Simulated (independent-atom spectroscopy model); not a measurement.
Simulated survey. Each area is atoms × Dirac-Hartree-Slater cross section × dipole angular factor (unpolarised light) × TPP-2M mean free path, with flat transmission and tabulated elemental binding energies, so there are no chemical shifts. The TPP-2M gap parameter is 6 eV. At this photon energy non-dipole terms are ignored and TPP-2M is extrapolated. Listed are full shells bound by more than 14 eV, with kinetic energy above 150 eV and area above 1 % of the strongest (a doublet is listed only if both partners pass the cuts on binding and kinetic energy, and then whole if its stronger partner passes 1 %); Auger lines and the 2s levels of N, O and F are left out, and shallow levels are bands in real solids. Conditions: photon energy 9251.7 eV, 54.7° between source and analyser; density 2.1 g/cm³.

Question: Every element of the compound shows at least one peak. Which elements are present, and in what ratio?

```tsv
binding energy (eV)	relative intensity
188.0	22.6
401.6	100.0
```

In this model the signal per atom, relative to the largest, is 0.226 for the peak at 188.0, 1.00 for the peak at 401.6.

Answer: BN. Assignments: 188.0 B 1s, 401.6 N 1s. Intensity over signal per atom gives B 22.6/0.226 ≈ 100, N 100.0/1.00 ≈ 100, in the ratio 1 : 1.
